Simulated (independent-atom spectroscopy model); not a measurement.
X-ray reflectivity of GaAs / Pd / MoS₂ / AlN / MgO

Calculated: specular X-ray reflectivity by Parratt recursion with Névot-Croce roughness and Henke factors; no beam divergence or background; θ is the grazing angle of incidence, not 2θ. Photon energy 8047.8 eV; layers from the top.

```
layer  density (g/cm³)  thickness (nm)  roughness of its top (nm)
 GaAs             5.28            4.97                       0.51
   Pd            10.37            5.84                       0.71
 MoS₂             4.44            4.26                        0.6
  AlN             2.97            6.39                       0.21
  MgO             3.58       substrate                       0.82
```

| θ (°) | log₁₀ R |
| --- | --- |
| 0.1 | -0.01 |
| 0.15 | -0.02 |
| 0.2 | -0.02 |
| 0.25 | -0.04 |
| 0.3 | -0.09 |
| 0.35 | -0.15 |
| 0.4 | -0.30 |
| 0.45 | -0.63 |
| 0.5 | -1.14 |
| 0.55 | -1.66 |
| 0.6 | -1.89 |
| 0.65 | -1.89 |
| 0.7 | -1.95 |
| 0.75 | -2.12 |
| 0.8 | -2.39 |
| 0.85 | -2.77 |
| 0.9 | -3.34 |
| 0.95 | -3.29 |
| 1 | -2.85 |
| 1.05 | -2.68 |
| 1.1 | -2.71 |
| 1.15 | -2.91 |
| 1.2 | -3.28 |
| 1.25 | -3.87 |
| 1.3 | -4.67 |
| 1.35 | -4.43 |
| 1.4 | -4.16 |
| 1.45 | -4.17 |
| 1.5 | -4.37 |
| 1.55 | -4.62 |
| 1.6 | -4.70 |
| 1.65 | -4.74 |
| 1.7 | -4.92 |
| 1.75 | -4.97 |
| 1.8 | -4.67 |
| 1.85 | -4.44 |
| 1.9 | -4.38 |
| 1.95 | -4.48 |
| 2 | -4.75 |
| 2.05 | -5.28 |

The reflectivity stays below one half from 0.4° on. Away from its ends the grid shows 3 minima deeper than 0.02 in log₁₀ R, and log₁₀ R is -5.3 at 2.05°.
